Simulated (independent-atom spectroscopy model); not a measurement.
Model calculation of the refractive index n = 1 − δ + i β from Henke atomic scattering factors, independent atoms; the tables cover 30 eV to 30 keV.

The intended calculation: Sm₂Se₃O₉, density 5.373 g/cm³, photon energy 2984.3 eV.

Question: This was typed. What does the program do?

```yaml
formula: Sm2Se3O9
density: 5373   # g/cm3
photon_energy: 2984.3   # eV
```

Answer: It runs and returns δ = 1.068e-01, β = 1.787e-02. The density was typed in kg/m³, 1000 times too large, and δ and β scale with it. The sound input gives δ = 1.068e-04 and β = 1.787e-05.
